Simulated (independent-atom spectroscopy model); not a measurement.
Line intensities are computed for a thin foil, without absorption or detector efficiency. Only a fixed set of main lines is modelled (Kα, Kβ; from Sc Lℓ, Lη, Lα, Lβ1-4,6,15, Lγ1-3; from Gd Mα and Mβ, which are rough), and Siegbahn partners within 80 eV are merged at their weighted mean. Lines under 0.5 % are left out. Conditions: 200 keV beam, spectrum up to 20 keV.

**Question.** Which composition gives this spectrum?

```csv
energy (keV),relative intensity
2.503,3.7
2.660,1.1
2.767,3.7
2.838,100.0
2.957,1.1
2.990,37.1
3.062,8.6
3.087,0.69
3.133,97.8
3.172,8.1
3.317,37.8
3.329,3.1
3.389,9.6
3.430,0.71
3.528,9.9
3.553,1.5
3.718,3.9
3.951,1.8
```

In this model the signal per atom, relative to the largest, is 1.00 for the peak at 2.838, 0.978 for the peak at 3.133.

A. Cd₃Pd
B. CdPd₃
C. CdPd
D. Cd₂Pd

**Answer.** C. Assignments: 2.503 Pd Lℓ, 2.660 Pd Lη, 2.767 Cd Lℓ, 2.838 Pd Lα1,2, 2.957 Cd Lη, 2.990 Pd Lβ1, 3.062 Pd Lβ3,4, 3.087 Pd Lβ6, 3.133 Cd Lα1,2, 3.172 Pd Lβ2,15, 3.317 Cd Lβ1, 3.329 Pd Lγ1, 3.389 Cd Lβ3,4, 3.430 Cd Lβ6, 3.528 Cd Lβ2,15, 3.553 Pd Lγ2,3, 3.718 Cd Lγ1, 3.951 Cd Lγ2,3. Intensity over signal per atom gives Pd 100.0/1.00 ≈ 100, Cd 97.8/0.978 ≈ 100, in the ratio 1 : 1.
